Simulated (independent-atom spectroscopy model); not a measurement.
**Angle-resolved photoemission from 6.7 nm CuO on Si**

Simulated: angle-resolved photoelectron peak ratio of a uniform film on a substrate, with effective attenuation lengths from TPP-2M inelastic mean free paths (nominal band gaps) corrected for elastic scattering by the single-scattering albedo, Dirac-Hartree-Slater cross sections, magic-angle geometry in the dipole approximation. Angles are from the surface normal. Film CuO (6.19 g/cm³) on Si (2.33 g/cm³), photon energy 1486.7 eV, peaks Cu 2p3/2 (film) and Si 2s (substrate).

Attenuation lengths: 0.941 nm for the film peak in the film, 1.97 nm for the substrate peak in the film and 2.75 nm in the substrate.

The ratio is R = R∞·[1 − exp(−d/(L_f cos θ))]/exp(−d/(L_s cos θ)), with L_f and L_s the first two lengths and R∞ = 5.590 the ratio of the bulk signals, which holds the third.

```tsv
emission angle (°)	film/substrate ratio
0	167
10	176
20	208
30	282
```
